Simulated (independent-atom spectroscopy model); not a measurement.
## X-ray fluorescence of RbTb₃F₁₀

Material: RbTb₃F₁₀, density 6.364 g/cm³ (from a DFT-relaxed cell). Simulated primary fluorescence of a thick homogeneous sample (Sherman equation, xraylib cascade cross sections); no secondary enhancement or detector response. Only a fixed set of main lines is modelled (Kα, Kβ; from Sc Lℓ, Lη, Lα, Lβ1-4,6,15, Lγ1-3; from Gd Mα and Mβ, which are rough), and Siegbahn partners within 80 eV are merged at their weighted mean. Lines under 1 keV or 0.3 % are left out.

Conditions: 8.048 keV photons, incidence 45°, take-off 45° from the surface.

| energy (keV) | assignment | relative intensity | depth (μm) |
| --- | --- | --- | --- |
| 1.239 | Tb Mα1,2 | 0.73 | 0.49 |
| 5.546 | Tb Lℓ | 3.6 | 2.5 |
| 6.269 | Tb Lα1,2 | 100.0 | 2.9 |
| 7.116 | Tb Lβ6 | 1.1 | 3.3 |
| 7.367 | Tb Lβ2,15 | 19.9 | 3.4 |

The depth is the 1/e sampling depth of each line in this geometry.

No peak is listed for Rb, F: its lines are not excited, lie outside the range or fall under the cut.
